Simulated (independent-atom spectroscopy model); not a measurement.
**Cr: photoelectron survey**

Material: Cr, density 7.18 g/cm³ (nominal value). Peak areas are calculated for a homogeneous solid (computed cross sections, dipole angular factors, TPP-2M paths, tabulated binding energies of the elements, no chemical shifts). The TPP-2M gap parameter is set to 0, which shortens the paths if the solid is an insulator. Listed are full shells bound by more than 14 eV, with kinetic energy above 150 eV and area above 1 % of the strongest (a doublet is listed only if both partners pass the cuts on binding and kinetic energy, and then whole if its stronger partner passes 1 %); Auger lines and the 2s levels of N, O and F are left out, and shallow levels are bands in real solids.

Conditions: photon energy 1253.6 eV, 54.7° between source and analyser.

Peaks as binding energy (eV) (assignment, relative intensity): 42.2 (Cr 3p, 22.8), 74.1 (Cr 3s, 10.2), 574.1 (Cr 2p3/2, 100.0), 583.8 (Cr 2p1/2, 51.1), 696.0 (Cr 2s, 38.4).
